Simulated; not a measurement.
Ta:
```xyz
2
Lattice="0.0000 3.0005 3.0005 3.0005 0.0000 3.0005 3.0005 3.0005 0.0000" Properties=species:S:1:pos:R:3 pbc="T T T"
Ta     0.0000     0.0000     0.0000
Ta     1.5002     1.5002     1.5002
```

Relaxed with PBEsol. Special points in fractions of this cell's reciprocal vectors: Γ (0.000, 0.000, 0.000); X (0.500, 0.000, 0.500); U (0.625, 0.250, 0.625); K (0.375, 0.375, 0.750); L (0.500, 0.500, 0.500); W (0.500, 0.250, 0.750).

Task: List the band energies nearest the Fermi level at these points for DFT-PBEsol with PAW potentials.

Result: In eV from the Fermi level; about four levels below and three above (degenerate sets whole), none deeper than 8.9 eV; points with the same levels are listed once.

```
k                          below                above
-  -----------------------------  -------------------
Γ  -1.07 -1.07 -0.27 -0.27 -0.27       2.13 2.13 2.13
X        -0.94 -0.94 -0.25 -0.25  1.85 1.85 4.49 4.49
U        -1.75 -1.49 -0.72 -0.69       1.06 1.36 1.72
L  -0.93 -0.93 -0.36 -0.36 -0.02  3.35 3.35 5.03 5.03
W        -2.11 -2.11 -1.13 -1.13  0.67 0.67 0.96 0.96
```

Space group Fd-3m (diamond). The start of the workflow was typed in or built on a structure type; neither database checked (COD, Materials Project) lists it. It is not the phase usual at ambient conditions (space group No. 229). The PBEsol relaxation kept the symmetry of its start. At this level the phase is mechanically unstable. The run is not spin-polarised. Scalar-relativistic: spin–orbit coupling is off unless named, which matters more the heavier the elements.

Potentials: the earlier of the program's two PAW sets. The files were generated under PBE; for other functionals the program regenerates the frozen cores, and for LDA and PBEsol the local potential too.
